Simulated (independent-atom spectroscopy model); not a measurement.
**X-ray reflectivity of GaAs / MgO / Ag / Be / SrTiO₃**

Model calculation of the specular X-ray reflectivity by Parratt recursion with Névot-Croce roughness and Henke factors; no beam divergence or background; θ is the grazing angle of incidence, not 2θ. Photon energy 8047.8 eV; layers from the top.

```
 layer  density (g/cm³)  thickness (nm)  roughness of its top (nm)
  GaAs             4.85            4.07                       0.57
   MgO             3.12            19.9                       0.99
    Ag             9.74            1.73                       0.58
    Be             1.71            19.6                       0.58
SrTiO₃             5.12       substrate                       0.62
```

```
θ (°)  log₁₀ R
 0.07    -0.01
 0.09    -0.01
 0.11    -0.01
 0.13    -0.01
 0.15    -0.01
 0.17    -0.02
 0.19    -0.02
 0.21    -0.03
 0.23    -0.13
 0.25    -0.04
 0.27    -0.08
 0.29    -0.51
 0.31    -0.31
 0.33    -1.38
 0.35    -0.71
 0.37    -0.57
 0.39    -0.81
 0.41    -1.44
 0.43    -1.19
 0.45    -0.95
 0.47    -1.00
 0.49    -1.27
 0.51    -1.55
 0.53    -1.68
 0.55    -1.96
 0.57    -2.38
 0.59    -1.82
 0.61    -1.44
 0.63    -1.34
 0.65    -1.44
 0.67    -1.74
 0.69    -2.24
 0.71    -2.95
 0.73    -3.47
 0.75    -2.75
 0.77    -2.20
 0.79    -1.91
 0.81    -1.81
 0.83    -1.89
 0.85    -2.12
```

The reflectivity stays below one half from 0.29° on. Away from its ends the grid shows 6 minima deeper than 0.02 in log₁₀ R, and log₁₀ R is -2.1 at 0.85°.
